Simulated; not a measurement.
Zone-centre modes in K$_{3}$ScCl$_{6}$

Theory: DFT PBE, scalar-relativistic, plane waves, PAW. Settings: plane waves to 420 eV, k-mesh 4×4×4 (Γ-centred), Gaussian smearing 0.05 eV. No spin polarisation.

Zero of the scan (relaxed at this level; it needn't be the usual structure):

```
K Sc Cl
1.0
     0.00000    5.45869    5.45869
     5.45869    0.00000    5.45869
     5.45869    5.45869    0.00000
K Sc Cl
3 1 6
Direct
  0.75000 0.75000 0.75000
  0.25000 0.25000 0.25000
  0.50000 0.50000 0.50000
  0.00000 0.00000 0.00000
  0.77190 0.22810 0.22810
  0.22810 0.22810 0.77190
  0.22810 0.77190 0.77190
  0.22810 0.77190 0.22810
  0.77190 0.22810 0.77190
  0.77190 0.77190 0.22810
```

Harmonic modes by finite displacements of 0.02 Å, without the LO–TO term.

Q: At this geometry, is the structure stable against these modes?

A: No: 9 modes are unstable, the strongest at 62i cm⁻¹.

Q: List the wavenumbers in cm⁻¹.

A: 62i, 62i, 62i, 47i, 47i, 47i, 35i, 35i, 35i, 0, 0, 0, 51, 51, 51, 111, 111, 111, 127, 127, 127, 189, 189, 189, 221, 221, 290, 292, 292, 292.

Cost: 1 run of about 1.6 core-minutes, on Arm Neoverse V2 (shared hosts).